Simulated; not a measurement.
# CsCl-type RaIn

Method: PBEsol, scalar-relativistic; no spin polarisation; PAW, 600 eV, 8×8×8 k-mesh, Gaussian smearing of 0.05 eV; PAW files: the program's generated set soft_2.

```cif
data_structure
_symmetry_space_group_name_H-M 'P 1'
_symmetry_Int_Tables_number 1
_cell_length_a 4.2811
_cell_length_b 4.2811
_cell_length_c 4.2811
_cell_angle_alpha 90.000
_cell_angle_beta 90.000
_cell_angle_gamma 90.000
_cell_volume 78.46
loop_
_atom_site_label
_atom_site_type_symbol
_atom_site_fract_x
_atom_site_fract_y
_atom_site_fract_z
_atom_site_occupancy
Ra1 Ra 0.00000 0.00000 0.00000 1
In1 In 0.50000 0.50000 0.50000 1
```

The cell came from substitution into a structure type; no database entry of this phase was matched, which doesn't show that none exists.

Path: Γ–X–M–Γ–R–X | R–M, with Γ = (0.000, 0.000, 0.000), X = (0.000, 0.500, 0.000), M = (0.500, 0.500, 0.000), R = (0.500, 0.500, 0.500) in reciprocal vectors of the calculation's cell.

Question: Is it a metal or an insulator, and if it has a gap, where are the band edges on this path?

Answer: A metal: bands cross the Fermi level.

Levels between -3 and 3 eV from the Fermi level at the path's named points:
| point | below E_F (eV) | above E_F (eV) |
| --- | --- | --- |
| Γ |  | 0.56 0.56 2.38 2.38 2.38 |
| X | -2.70 | 1.08 1.08 1.25 |
| M | -0.03 -0.03 | 0.56 2.96 |
| R | -1.73 -1.73 -1.73 |  |

The calculation's cell holds 33 valence electrons, an odd number. Without magnetic order each band takes two, so one stays part-filled and the crystal must be a metal.

Scalar-relativistic only: spin–orbit splittings of the heavy atoms' levels are missing.

Cost: the PBEsol single point behind this (2 atoms in its input) took 8.7 s (wall time) on 4 threads (processor not recorded). The program was a development build.
